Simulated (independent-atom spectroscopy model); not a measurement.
Model calculation of the specular X-ray reflectivity by Parratt recursion with Névot-Croce roughness and Henke factors; no beam divergence or background; θ is the grazing angle of incidence, not 2θ. Photon energy 17479.3 eV (λ = 0.7093 Å).

Q: A film of InP lies on SiO₂ (density 2.2 g/cm³, roughness 0.58 nm). What thickness, density and surface roughness give this curve?

```
θ (°)  log₁₀ R
 0.07    -0.01
 0.09    -0.02
 0.11    -0.05
 0.13    -0.25
 0.15    -1.28
 0.17    -1.39
 0.19    -1.41
 0.21    -1.99
 0.23    -2.46
 0.25    -2.12
 0.27    -2.21
 0.29    -2.69
 0.31    -3.08
 0.33    -2.74
 0.35    -2.73
 0.37    -3.06
 0.39    -3.56
 0.41    -3.31
 0.43    -3.16
 0.45    -3.34
 0.47    -3.81
 0.49    -3.86
 0.51    -3.60
 0.53    -3.62
 0.55    -3.94
 0.57    -4.28
 0.59    -4.06
 0.61    -3.93
 0.63    -4.09
 0.65    -4.47
 0.67    -4.51
 0.69    -4.30
 0.71    -4.31
 0.73    -4.57
 0.75    -4.85
 0.77    -4.70
 0.79    -4.59
 0.81    -4.70
 0.83    -5.00
 0.85    -5.08
```

A: The curve was made with thickness 22 nm, density 4.11 g/cm³ and roughness 0.38 nm. In a fit the fringe spacing fixes the thickness, the fringe contrast, and the critical angle where the film's is the higher one, the density, and the decay at high angle the roughness. Three successive clear minima on this grid, from 0.57° to 0.75°, give λ/(2Δsin θ) ≈ 23 nm without a refraction correction.
